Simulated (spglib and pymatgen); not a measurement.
Space group I-42d (No. 122); a = b = 5.5592 Å, c = 8.6740 Å, α = β = γ = 90.00°

| atom | site | symmetry | x | y | z |
|---|---|---|---|---|---|
| Si | 4a | -4.. | 0.0000 | 0.0000 | 0.0000 |
| S | 8d | .2. | 0.2500 | 0.2830 | 0.3750 |

### Question
Decompose the zone-centre vibrations into irreducible representations and say which are IR or Raman active.

### Answer
Point group -42m, 6 atoms in the primitive cell, 18 modes. Γ = A1 + 2A2 + 2B1 + 3B2 + 5E. Acoustic: B2 + E. IR active: 2B2 + 4E. Raman active: A1 + 2B1 + 2B2 + 4E. Silent: 2A2. (Labels as in phonopy's character tables, standard setting.)

### Question
State what symmetry allows for the dielectric, piezoelectric and elastic tensors.

### Answer
Point group: -42m
Centre of inversion: no
Chiral (Sohncke) group: no
Spontaneous polarisation: forbidden
Dielectric tensor: 2 independent; non-zero ε11, ε22, ε33
Piezoelectric tensor: 2 independent; non-zero d14, d25, d36
Elastic tensor: 6 independent; non-zero C11, C12, C13, C22, C23, C33, C44, C55, C66

(Cartesian frame: a along x, b in the xy plane; Voigt indices.)

Coordinates from mp-7583 of the Materials Project (computed, not measured). By spglib and pymatgen, symprec 0.01 Å.
